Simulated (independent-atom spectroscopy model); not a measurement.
# Electron backscattering and penetration of SmSbO₄

Material: SmSbO₄, density 7.164 g/cm³ (from a DFT-relaxed cell). Simulated by single-scattering Monte Carlo in a thick homogeneous target (6000 tracks per energy, so values carry statistical noise): Dirac partial-wave elastic cross sections of free atoms and continuous slowing down by the Joy-Luo formula, without straggling or secondary electrons. Tracks are followed down to 3 % of the beam energy or 100 eV, whichever is larger.

Input settings:

```yaml
task: "sem"
elements: ["Sm", "Sb", "O"]
counts: [1, 1, 4]
density: 7.164   # g/cm^3
beam_energy: [7, 20, 50]   # keV
tilt: 45   # deg
```

Beam tilt 45° from the normal.

```
beam (keV)  backscatter coefficient  mean exit energy / beam energy  depth holding 99 % of tracks (nm)  median deposition depth (nm)  radius holding 90 % of exits (nm)
         7                     0.45                            0.74                                240                            62                                140
        20                     0.46                            0.76                               1200                           340                                740
        50                     0.50                            0.77                               5500                          1500                               3200
```

Run: 2.4 s of CPU time on 1 thread of Intel(R) Xeon(R) Processor @ 2.60GHz (shared host), peak memory 0.87 GiB.
